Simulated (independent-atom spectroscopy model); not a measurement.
# In₂Ag: ion backscattering

Material: In₂Ag, density 8.479 g/cm³ (from a cell in the Crystallography Open Database). Calculated for a thin film: kinematic factor at the mean atomic weight, Rutherford cross section in the laboratory frame with L'Ecuyer screening, area = atoms × cross section. Energy loss, isotope splitting and nuclear resonances are left out, resolution is ideal, and atoms about as light as the ion give no peak.

Conditions: 2 MeV ⁷Li ions, scattering angle 170°.

```
energy (keV)  assignment  relative intensity  kinematic factor  cross section (b/sr)
        1544          Ag                46.0            0.7722                  6.40
        1569          In               100.0            0.7844                  6.96
```
